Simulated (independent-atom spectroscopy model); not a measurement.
## X-ray reflectivity of ZnO / SiC

Model calculation of the specular X-ray reflectivity by Parratt recursion with Névot-Croce roughness and Henke factors; no beam divergence or background; θ is the grazing angle of incidence, not 2θ. Photon energy 6930.3 eV; layers from the top.

```tsv
layer	density (g/cm³)	thickness (nm)	roughness of its top (nm)
ZnO	5.39	1.63	0.54
SiC	3.21	substrate	0.54
```

(θ (°), log₁₀ R): (0.100, -0.01), (0.150, -0.01), (0.200, -0.02), (0.250, -0.03), (0.300, -0.11), (0.350, -0.89), (0.400, -1.25), (0.450, -1.51), (0.500, -1.72), (0.550, -1.90), (0.600, -2.05), (0.650, -2.18), (0.700, -2.31), (0.750, -2.42), (0.800, -2.53), (0.850, -2.63), (0.900, -2.73), (0.950, -2.82), (1.000, -2.91), (1.050, -3.00), (1.100, -3.09), (1.150, -3.17), (1.200, -3.25), (1.250, -3.34), (1.300, -3.42), (1.350, -3.51), (1.400, -3.59), (1.450, -3.67), (1.500, -3.76), (1.550, -3.84), (1.600, -3.93), (1.650, -4.01), (1.700, -4.10), (1.750, -4.19), (1.800, -4.28), (1.850, -4.37), (1.900, -4.46), (1.950, -4.55), (2.000, -4.65), (2.050, -4.74), (2.100, -4.84), (2.150, -4.94), (2.200, -5.04), (2.250, -5.15), (2.300, -5.25), (2.350, -5.36), (2.400, -5.47), (2.450, -5.58), (2.500, -5.69), (2.550, -5.80), (2.600, -5.92), (2.650, -6.03), (2.700, -6.15), (2.750, -6.27), (2.800, -6.39), (2.850, -6.50), (2.900, -6.62), (2.950, -6.73), (3.000, -6.84), (3.050, -6.94)

The reflectivity stays below one half from 0.35° on. Away from its ends the grid shows no minima deeper than 0.02 in log₁₀ R, and log₁₀ R is -6.9 at 3.05°.
